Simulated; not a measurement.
### Question
Monolayer V2N3 (prismatic M2X3-type, P-6m2 in the vacuum cell, 5 atoms) is relaxed with r²SCAN+D4 (plane waves, PAW). What in-plane lattice and thickness result?

### Answer
a = 2.800 Å; 4.68 Å between the outermost nuclei.

Electronic character: metallic. Work function: 6.62 eV. Bader charges: N -1.45 to -1.07, V +1.79 e.

The layer was typed in or built on a layer type; whether it exists free-standing was not checked. Symmetry was held in the r²SCAN+D4 relaxation; its stability against distortions is not shown here. The workflow began spin-polarised and lost its moments.

Potentials: the later of the program's two PAW sets.
